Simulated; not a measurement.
The relaxed structure here is a generated cell of GaAs: the first start was made by placing the elements on the sites of a structure type, and the end was not matched to a known phase here, so it may be hypothetical. Known forms of GaAs include space group No. 216.

A relaxed structure of GaAs. Method: r2SCAN (plane waves to 500 eV, PAW, scalar-relativistic).

```xyz
2
Lattice="-1.7856 1.7856 3.1785 1.7856 -1.7856 3.1785 1.7856 1.7856 -3.1785" Properties=species:S:1:pos:R:3 pbc="T T T"
Ga     0.0000     0.0000     1.4113
As     0.0000     0.0000     3.8861
```

Task: Determine the symmetry and give the standard cell with its independent sites.

Result: Space group I4mm (No. 107); a = 3.5711 Å, b = 3.5711 Å, c = 6.3569 Å, α = 90.00°, β = 90.00°, γ = 90.00°

| atom | site | symmetry | x | y | z |
|---|---|---|---|---|---|
| Ga | 2a | 4mm | 0.0000 | 0.0000 | 0.2220 |
| As | 2a | 4mm | 0.0000 | 0.0000 | 0.6113 |

Task: Give the shortest distances between elements (the closest pairs, up to four, under 3.6 Å).

Result: As–Ga 2.47 Å; Ga–Ga 3.57 Å; As–As 3.57 Å.

| Quantity | Value |
|---|---|
| Volume per atom | 20.27 Å³ |
| Band gap | no gap (metallic) |
| Density of states at the Fermi level | about 0.38 states/eV/atom (0.05 eV Fermi–Dirac broadening, 18×18×18 k-mesh) |

No spin polarisation in the result.

The run could not lose the symmetry of its start, so the end can be a saddle point.

It was reached from a disturbed copy of a P-6m2 (No. 187) cell (AFLOW prototype AB_hP2_187_d_a (B_h, as in WC)), against which it lies -0.21 eV/atom.
